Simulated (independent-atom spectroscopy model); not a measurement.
**Angle-resolved photoemission from 2.6 nm Ru on Si**

Calculated: angle-resolved photoelectron peak ratio of a uniform film on a substrate, with effective attenuation lengths from TPP-2M inelastic mean free paths (nominal band gaps) corrected for elastic scattering by the single-scattering albedo, Dirac-Hartree-Slater cross sections, magic-angle geometry in the dipole approximation. Angles are from the surface normal. Film Ru (11.33 g/cm³) on Si (2.33 g/cm³), photon energy 9251.7 eV, peaks Ru 2p3/2 (film) and Si 1s (substrate).

Attenuation lengths: 5.78 nm for the film peak in the film, 6.58 nm for the substrate peak in the film and 12.1 nm in the substrate.

The ratio is R = R∞·[1 − exp(−d/(L_f cos θ))]/exp(−d/(L_s cos θ)), with L_f and L_s the first two lengths and R∞ = 2.415 the ratio of the bulk signals, which holds the third.

```tsv
emission angle (°)	film/substrate ratio
0	1.30
10	1.32
20	1.40
30	1.54
40	1.80
45	1.99
50	2.25
55	2.61
```
